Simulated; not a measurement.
Si2BSb:
```
Si2BSb
1.0
    1.83595     1.05999     6.40106
   -1.83595     1.05999     6.40106
    0.00000    -2.11997     6.40106
B Sb Si
1 1 2
Direct
  0.98941   0.98941   0.98941
  0.10998   0.10998   0.10998
  0.51379   0.51379   0.51379
  0.63685   0.63685   0.63685
```

Relaxed with PBEsol.

Decompose the optical modes at the zone centre into irreducible representations, and say which are infrared and Raman allowed.

Point group 3m: Γ_opt = 3A1 + 3E. Infrared: A1, E. Raman: A1, E.

Assign frequencies (DFPT, PBEsol in a plane-wave PAW code).

E 90, A1 280, E 326, A1 424, A1 503, E 575 cm⁻¹.

Space group R3m. The start of the workflow was typed in or built on a structure type; neither database checked (COD, Materials Project) lists it. Its standing as an ambient phase is unchecked. The PBEsol relaxation kept the symmetry of its start; its stability against distortions is not shown here. The volume moved by 18 % from the start of the relaxation. Its formation energy is positive at this level, so the cell may be metastable or incomplete. As this level gives no gap, phonon frequencies hold no LO–TO term and depend on the k-mesh and smearing (Fermi–Dirac, 0.1 eV here). Spin–orbit coupling is left out wherever it is not named.

Potentials: the earlier of the program's two PAW sets. The files were generated under PBE; for other functionals the program regenerates the frozen cores, and for LDA and PBEsol the local potential too.
